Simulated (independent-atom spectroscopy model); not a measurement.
Angle-resolved photoemission from 6.5 nm AlN on Al₂O₃

Simulated: angle-resolved photoelectron peak ratio of a uniform film on a substrate, with effective attenuation lengths from TPP-2M inelastic mean free paths (nominal band gaps) corrected for elastic scattering by the single-scattering albedo, Dirac-Hartree-Slater cross sections, magic-angle geometry in the dipole approximation. Angles are from the surface normal. Film AlN (3.22 g/cm³) on Al₂O₃ (3.95 g/cm³), photon energy 1486.7 eV, peaks N 1s (film) and O 1s (substrate).

Attenuation lengths: 2.26 nm for the film peak in the film, 2.03 nm for the substrate peak in the film and 2.06 nm in the substrate.

The ratio is R = R∞·[1 − exp(−d/(L_f cos θ))]/exp(−d/(L_s cos θ)), with L_f and L_s the first two lengths and R∞ = 0.4585 the ratio of the bulk signals, which holds the third.

```
emission angle (°)  film/substrate ratio
                 0                  10.7
                10                  11.3
                20                  13.3
                30                  17.9
                40                  29.5
                45                  42.1
                50                  66.6
                55                   122
```
